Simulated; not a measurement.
A starting guess for InMo$_{3}$C:

```xyz
5
Lattice="4.1636 0.0000 0.0000 0.0000 4.1636 0.0000 0.0000 0.0000 4.1636" Properties=species:S:1:pos:R:3 pbc="T T T"
In     0.0000     0.0000     0.0000
Mo     0.0000     2.0818     2.0818
Mo     2.0818     0.0000     2.0818
Mo     2.0818     2.0818     0.0000
C      2.0818     2.0818     2.0818
```

### Question
What pressure does the unnamed program at the r²SCAN level (PAW) find here?

### Answer
6.2 GPa.

### Question
Cell and atoms are relaxed under the start's symmetry. What changes?

### Answer
The volume grows by 2.5 % and the energy changes by -7 meV/atom; space group Pm-3m. Structure at the end of this first relaxation, on a coarse k-mesh:
```xyz
5
Lattice="4.1981 0.0000 0.0000 0.0000 4.1981 0.0000 0.0000 0.0000 4.1981" Properties=species:S:1:pos:R:3 pbc="T T T"
In     0.0000     0.0000     0.0000
Mo     0.0000     2.0990     2.0990
Mo     2.0990     0.0000     2.0990
Mo     2.0990     2.0990     0.0000
C      2.0990     2.0990     2.0990
```

The start of the workflow was typed in or built on a structure type; neither database checked (COD, Materials Project) lists it. Its standing as an ambient phase is unchecked. Symmetry was held in the r²SCAN relaxation; whether a distortion lowers the energy is not shown. No spin polarisation was allowed. Its formation energy is positive at this level, so the compound is at best metastable against the elements.

Potentials: the earlier of the program's two PAW sets. The files were generated under PBE; for other functionals the program regenerates the frozen cores, and for LDA and PBEsol the local potential too.
